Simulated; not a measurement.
**Property card for Eu**

Eu:
```
CELL_PARAMETERS angstrom
      3.79408     0.00000     0.00000
     -1.89704     3.28577     0.00000
      0.00000     0.00000     6.09317
ATOMIC_POSITIONS crystal
  Eu 0.66667 0.33333 0.25000
  Eu 0.33333 0.66667 0.75000
```
The run started spin-polarised and ended ferromagnetic.

Space group P6_3/mmc (No. 194); conventional cell a = b = 3.794 Å, c = 6.093 Å, α = β = 90.00°, γ = 120.00°.

Method: plane-wave PAW PBEsol. The cell and atoms are relaxed at this level. Other levels are named where they apply.

**Cell and energy**

```yaml
volume_per_atom: 37.98 Å³
density: 6.64 g/cm³
```

**Electronic structure**

```yaml
electronic_character: metallic (no gap)
Density of states at the Fermi level: 1.5 states/eV per atom (mean over ±0.08 eV)
```

**Magnetism**

```yaml
magnetic_order: ferromagnetic
net_moment: 7.53 μB per atom
```

The workflow started from a Materials Project entry (that database holds measured and hypothetical structures alike); the Crystallography Open Database copy checked does not list it. It is not the phase usual at ambient conditions (space group No. 229). Symmetry was held in the PBEsol relaxation; whether a distortion lowers the energy is not shown. Spin order of the final state: ferromagnetic, chosen from 5 collinear starts compared on coarse meshes (ties went to the first, and starts can fall back to one state), not a proven ground state. The 4f shell is in the valence, and the state reached may lie above the lowest one. No Hubbard U is applied. Axis ratios of metals converge slowly with the k-mesh, so a and c are less sure than the volume. Spin–orbit coupling is left out wherever it is not named.

Potentials: the earlier of the program's two PAW sets. The files were generated under PBE; for other functionals the program regenerates the frozen cores, and for LDA and PBEsol the local potential too.
